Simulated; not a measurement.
CdF2 (fluorite, Fm-3m) at seven volumes, the unnamed program at the PBE level (PAW), scaled uniformly. One row is withheld.

```
V (Å³/atom)  P (GPa)  gap on the k-mesh (eV)
-----------  -------  ----------------------
12.492         11.04                    3.28
12.903             ?                       ?
13.315          3.06                    3.05
13.727          0.00                    2.94
14.139         -2.57                    2.84
14.551         -4.73                    2.73
14.962         -6.54                    2.64
```

**Question.** Fit the shown pressures and predict the withheld one.

**Answer.** Third-order Birch–Murnaghan: P = (3/2)B₀(x^(7/2) − x^(5/2))[1 + (3/4)(B′ − 4)(x − 1)] with x = (V₀/V)^(2/3). Least squares on the six rows gives V₀ = 13.727 Å³/atom, B₀ = 93.31 GPa, B′ = 4.80. At V = 12.903, x = 1.0421 and P = 6.70 GPa. The run itself gave 6.70 GPa.

**Question.** Do the same for the gap.

**Answer.** A parabola in y = ln(V/V₀) gives E_g = 2.94 + (-3.6)y + (0)y² eV; at y = -0.0619 that is 3.16 eV. The run gave 3.16 eV.

Symmetry was held in the PBE relaxation. Spin–orbit coupling is left out wherever it is not named.

Potentials: the earlier of the program's two PAW sets.
